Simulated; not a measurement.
A relaxed cell of Zr2O is given with its symmetry left out. It was relaxed at this level from a Materials Project cell.

All numbers below come from DFT PBE, scalar-relativistic, plane waves, PAW. Cutoff 420 eV, Γ-centred mesh, Gaussian smearing, no spin polarisation.

```
Zr O
1.0
     4.85243    0.00000    0.00000
     0.00000    4.85243    0.00000
     0.00000    0.00000    4.85243
Zr O
4 2
Direct
  0.25000 0.25000 0.75000
  0.75000 0.25000 0.25000
  0.25000 0.75000 0.25000
  0.75000 0.75000 0.75000
  0.00000 0.00000 0.00000
  0.50000 0.50000 0.50000
```

The zero of energy is the elements' standard structures at the same level (O₂ as a molecule); no fitted shifts are applied.

**Question.** Find its symmetry and describe it.

**Answer.** Pn-3m (No. 224), the cuprite type. Conventional cell: a = 4.852 Å. Around Zr lie 2 O at 2.10 Å and 12 Zr at 3.43 Å; O is surrounded by 4 Zr at 2.10 Å.

**Question.** What is its formation energy per atom?

**Answer.** −1.58 eV/atom. It lies below the elements, which doesn't yet make it stable against other compounds or structures.

**Question.** Is it a metal?

**Answer.** Yes, bands cross the Fermi level on the 8×8×8 mesh.

The last run used an 8×8×8 mesh for its 6-atom cell and Gaussian smearing of 0.10 eV. A structure relaxed within its symmetry needn't be a true minimum.

Wall-clock times with 6 atoms in the input, where recorded: PBE single point (2 runs), 1.4 to 8.8 s each; PBE cell relaxation, 27 s. They ran on one thread of Intel Xeon 6975P-C (Granite Rapids). Each time covers all that its run computed. The hosts were shared, so the times are rough. The program was a development build.
